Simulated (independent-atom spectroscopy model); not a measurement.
Model calculation of the angle-resolved photoelectron peak ratio of a uniform film on a substrate, with effective attenuation lengths from TPP-2M inelastic mean free paths (nominal band gaps) corrected for elastic scattering by the single-scattering albedo, Dirac-Hartree-Slater cross sections, magic-angle geometry in the dipole approximation. Angles are from the surface normal. Film TiN (5 g/cm³) on InP (4.81 g/cm³), photon energy 9251.7 eV, peaks Ti 1s (film) and In 2p3/2 (substrate).

Attenuation lengths: 5.80 nm for the film peak in the film, 7.24 nm for the substrate peak in the film and 8.48 nm in the substrate.

Question: The model is R = R∞·[1 − exp(−d/(L_f cos θ))]/exp(−d/(L_s cos θ)), with L_f and L_s the lengths of the film and substrate peaks in the film, and R∞ = 1.490 the ratio of the two bulk signals. How thick is the film?

```
emission angle (°)  film/substrate ratio
                 0                  46.4
                10                  49.0
                20                  58.1
                30                  79.8
                40                   135
                45                   196
```

Answer: d = 25 nm. At normal emission 1 − exp(−d/L_f) = 0.987 and exp(−d/L_s) = 0.0317, which gives R ≈ 46.4.
